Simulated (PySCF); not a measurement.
**C5H6O2 (SMILES C[C@H]1OC=CC1=O): values from several kinds of calculation**

```json
[
 {"quantity": "dipole moment", "value": "2.94 D", "level": "B3LYP/def2-TZVP, PySCF", "conditions": "[1]"},
 {"quantity": "dipole moment", "value": "2.86 D", "level": "PBE/def2-TZVP, PySCF", "conditions": "[1]"},
 {"quantity": "highest occupied level", "value": "-6.95 eV", "level": "B3LYP/def2-TZVP, PySCF", "conditions": "[1]"},
 {"quantity": "highest occupied level", "value": "-5.58 eV", "level": "PBE/def2-TZVP, PySCF", "conditions": "[1]"},
 {"quantity": "mean static polarisability", "value": "62.7 bohr³", "level": "B3LYP/def2-TZVP, PySCF", "conditions": "[1]"},
 {"quantity": "mean static polarisability", "value": "64.2 bohr³", "level": "PBE/def2-TZVP, PySCF", "conditions": "[1]"},
 {"quantity": "orbital gap", "value": "5.40 eV", "level": "B3LYP/def2-TZVP, PySCF", "conditions": "[1]"},
 {"quantity": "orbital gap", "value": "3.33 eV", "level": "PBE/def2-TZVP, PySCF", "conditions": "[1]"}
]
```

[1] gas phase, geometry B3LYP-D3(BJ)/def2-SVP.

Read each number with its level of theory.
